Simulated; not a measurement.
# Structures of VCoB3: which is lowest?

Plane-wave DFT with scalar-relativistic PAW potentials, cutoff 420 eV, Γ-centred meshes chosen by cell and gap, Gaussian smearing with energies taken to zero width. Every cell was relaxed (cell and atoms) in a run of its own, within the symmetry of its start. Functional: PBE.

Relaxed structures (starts from databases or built by putting these elements on another compound's sites):
A. R3m, 5 atoms in the computed cell, a = 4.655 Å, c = 7.705 Å; sites (symmetry × multiplicity) V 3m × 3, Co 3m × 3, B .m × 9; start: built
B. P4mm, 5 atoms in the computed cell, a = 2.938 Å, c = 4.734 Å; sites (symmetry × multiplicity) V 4mm × 1, Co 4mm × 1, B 2mm. × 2 + 4mm × 1; start: built

Task: Rank them by energy. Could pressure change the order?

Result:
| structure | group | E − E(lowest) (meV/atom) | V (Å³/atom) | gap on mesh (eV) |
| --- | --- | --- | --- | --- |
| B | P4mm | 0.0 | 8.17 | 0.00 |
| A | R3m | 193 | 9.64 | 0.00 |

B is lowest, 193 meV/atom under A. The lowest is also the densest of these, so pressure wouldn't bring one of the others in at first order. Other structures may lie lower than all of these, and vibrations aren't counted.

Spin polarisation was left out, and a magnetic state may lie lower.

Cost: 3 timed runs behind this (PBE cell relaxation; inputs of 5 atoms) needed 30 s to 2.9 min of wall time each, on one thread of Arm Neoverse N1. Launch command: `dft run input.yaml --threads 1 --pin off --max-ram 2560MiB --backend cpu --events-out ev --progress --plain --runs-dir out`. The hosts were shared, so the times are rough. The program was a development build.
